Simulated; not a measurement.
Input file for the program:

Input:
```yaml
crystal:
  lattice:
    - [0.0, 1.7589825365, 1.7589825365]
    - [1.7589825365, 0.0, 1.7589825365]
    - [1.7589825365, 1.7589825365, 0.0]
  atoms:
    - { symbol: Cu, position: [0.0, 0.0, 0.0] }
kpoints:
  mp_grid: { grid: [20, 20, 20] }
  band_path:
    path:
      - [[0.0, 0.0, 0.0], [0.5, 0.0, 0.5], [0.625, 0.25, 0.625]]  # Γ-X-U
      - [[0.375, 0.375, 0.75], [0.0, 0.0, 0.0], [0.5, 0.5, 0.5], [0.5, 0.25, 0.75], [0.5, 0.0, 0.5]]  # K-Γ-L-W-X
    npoints: 18
basis: { xc_grid: 2 }
hamiltonian:
  xc: lda
  pseudopotentials: { paw: { folder: ./paw }, kind: paw }
scf:
  n_extra_bands: 8
  convergence: { dr2_threshold: 0.0000000001 }
  occupations: { method: gaussian, width: 0.1 }
checkpoint: { write: metal.run }
output:
  forces: true
  stress: true
  eigenvalues: true
  cutoff_correction: 700 eV
  dos:
    e_range: [-15.0, 12.0]
    de: 0.05
    nscf_kmesh: { grid: [30, 30, 30] }
    projected: { site_lists: { cell: [Cu] } }
```

Output (shortened):

```
Pseudopotential: Cu, paw, valence charge 19
Functional definition: SPW92
Crystal: 1 atoms, lattice volume = 10.885 Å³
Basis set: ecut = 420 eV, 181 PW (Γ), exchange–correlation on 36×36×36 points (8 copies of the dense FFT grid, shifted against one another)
Bands: 18, of which v1, the nominal top of the filled ones, is band 10 counted from 1 (9 counted from 0)
Symmetry: 48 space group operations
Space group: Fm-3m (ITA 225), of the structure as read, at distance tolerance 2.2e-5 Å
k-points: 256 of 8000
SCF iter   1: F=—  HF=-6556.902467 eV  |F-HF|=—  |Δ(HF+E_count)|=         —  Δρ=3.11e-1  dr2=6.07e0  ethr=3.10e-3  ⟨swp⟩=5.0  Hψ=22276  notcnv=0  defer=172
preconditioner: auto → none
SCF iter   2: F=—  HF=-6555.745915 eV  |F-HF|=—  |Δ(HF+E_count)|=    1.16e0  Δρ=3.24e-2  dr2=8.30e-2  ethr=3.10e-3  ⟨swp⟩=2.9  Hψ=10357  notcnv=0  defer=831
SCF iter   3: F=—  HF=-6555.727189 eV  |F-HF|=—  |Δ(HF+E_count)|=   1.87e-2  Δρ=1.84e-2  dr2=2.44e-2  ethr=4.37e-4  ⟨swp⟩=1.2  Hψ=6326  notcnv=0  defer=831
SCF iter   4: F=—  HF=-6555.723672 eV  |F-HF|=—  |Δ(HF+E_count)|=   3.52e-3  Δρ=1.06e-3  dr2=5.39e-5  ethr=1.29e-4  ⟨swp⟩=1.0  Hψ=3775  notcnv=0  defer=831
SCF iter   5: F=—  HF=-6555.723693 eV  |F-HF|=—  |Δ(HF+E_count)|=   2.13e-5  Δρ=1.09e-4  dr2=2.26e-7  ethr=2.84e-7  ⟨swp⟩=2.0  Hψ=4992  notcnv=0  defer=831
SCF iter   6: F=—  HF=-6555.723692 eV  |F-HF|=—  |Δ(HF+E_count)|=   1.33e-6  Δρ=3.64e-5  dr2=8.75e-8  ethr=1.19e-9  ⟨swp⟩=2.0  Hψ=6222  notcnv=0  defer=831
SCF iter   7: F=-6555.723692 eV  HF=-6555.723692 eV  |F-HF|=2.27e-11  |Δ(HF+E_count)|=   1.93e-8  Δρ=6.01e-7  dr2=2.34e-11  ethr=1.00e-12  ⟨swp⟩=8.1  Hψ=23239  notcnv=0
SCF 1 converged in 7 iterations: F = -6555.723692 eV  dr2 = 2.34e-11
NSCF: frozen V_eff on 110 k-points
NSCF: frozen V_eff on 752 k-points
SCF converged after 7 iterations
Free energy (F): -6555.723692 eV
Harris-Foulkes:  -6555.723692 eV  (|F-HF|=2.27e-11)
Internal energy: -6555.722400 eV  (E = F + TS)
E sigma→0 (E₀):  -6555.723046 eV
Entropy (-TS):   -0.001292 eV (-1.292 meV/atom)
Estimated correction to a cutoff of 700 eV: -0.002180 eV
Fermi energy:    17.673490 eV
--- Per-component energies (eV) ---
  E_band       = -342.480085
  E_kinetic    = 264.297516
  E_local      = -4354.353002  (includes V_loc(G=0)·N_el)
  E_nonlocal   = 892.462555
  E_hartree    = 1843.519952
  E_xc         = -69.666912
  E_vxc        = -90.317558  (∫ρ·V_xc dr)
  E_paw        = -1745.054475  (= ΣΔE_a)
  E_vpaw       = -741.610148  (= ΣTr[D̂ρ^β])
  E_aug_tail   = 0.001048  (compensation charges beyond the density's cutoff)
  E_ewald      = -3387.378745
  E_core_change = 0.449661  (= ΣΔE_core)
  E_smearing   = -0.001292  (= −TS)
  E_closure    =  0.000000  (closes the sum)
  Σ components = -6555.723692   (vs F -6555.723692, Δ=0.00e0)
  [band-id]    e_kinetic+e_local+e_nonlocal+2·e_hartree+e_vxc+e_vpaw+e_augmentation_tail = -342.479684   (vs E_band -342.480085, Δ=4.01e-4)
--- Forces (eV/Å), atoms counted from 1 ---
  atom   1  Cu     0.00000000     0.00000000     0.00000000
  max |Σ_I F_I| component: 0.0 eV/Å
--- Stress (GPa, compression-positive) ---
        0.001235       0.000000       0.000000
        0.000000       0.001235       0.000000
        0.000000       0.000000       0.001235
  P = ⅓ Tr σ = 0.0012 GPa (0.012 kbar)
--- Band table (eV; the first three rows and the last of 256) ---
  k-point 0: bands = ["-94.2593", "-51.9896", "-51.9896", "-51.9896", "7.6465", "14.3874", "14.3874", "14.3874", "15.3495", "15.3495", "41.0762", "44.0465", "44.0465", "44.0465", "46.6980", "46.6980", "46.6980", "50.5825"]
  k-point 1: bands = ["-94.2588", "-51.9933", "-51.9901", "-51.9901", "7.7431", "14.3648", "14.4075", "14.4075", "15.3413", "15.3413", "40.6251", "42.7394", "43.7398", "43.7398", "47.1206", "47.1206", "47.8864", "51.0953"]
  k-point 2: bands = ["-94.2573", "-52.0041", "-51.9917", "-51.9917", "8.0302", "14.3020", "14.4614", "14.4614", "15.3228", "15.3228", "38.6579", "41.9572", "43.1386", "43.1386", "48.0664", "48.0664", "48.4893", "52.8209"]
  k-point 255: bands = ["-94.2305", "-52.0901", "-52.0901", "-52.0479", "13.1124", "13.7994", "13.7994", "15.2967", "16.1632", "24.1805", "24.1805", "26.4602", "27.1081", "47.1070", "47.1070", "48.5309", "53.5787", "66.5919"]
```

Cost: around 15 core-seconds (rough) on shared cores.

The cell was relaxed with LDA under the symmetry of its start. The run is not spin-polarised.

Potentials: the earlier of the program's two PAW sets. The files were generated under PBE; for other functionals the program regenerates the frozen cores, and for LDA and PBEsol the local potential too.

The program is a plane-wave DFT code.
